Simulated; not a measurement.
SnO₂ (rutile, space group No. 136) at seven volumes, plane-wave PAW PBEsol, shape and atoms relaxed at each. One row is withheld.

| V (Å³/atom) | P (GPa) | gap on the k-mesh (eV) |
|---|---|---|
| 11.080 | 22.48 | 1.97 |
| 11.446 | 13.60 | 1.59 |
| 11.811 | 6.18 | 1.24 |
| 12.176 | 0.00 | 0.92 |
| 12.542 | -5.09 | 0.64 |
| 12.907 | -9.22 | 0.39 |
| 13.272 | ? | ? |

### Question
Fit the shown pressures and predict the withheld one.

### Answer
P = (3/2)B₀(x^(7/2) − x^(5/2))[1 + (3/4)(B′ − 4)(x − 1)] with x = (V₀/V)^(2/3). Least squares on the six rows gives V₀ = 12.178 Å³/atom, B₀ = 186 GPa, B′ = 5.27. At V = 13.272, x = 0.9443 and P = -12.76 GPa. The run itself gave -12.50 GPa.

### Question
Do the same for the gap.

### Answer
A parabola in y = ln(V/V₀) gives E_g = 0.92 + (-9.9)y + (13)y² eV; at y = 0.0860 that is 0.16 eV. The run gave 0.20 eV.

Space group P4_2/mnm (rutile). Symmetry was held in the PBEsol relaxation. Scalar-relativistic: spin–orbit coupling is off unless named, which matters more the heavier the elements.

Potentials: the later of the program's two PAW sets.
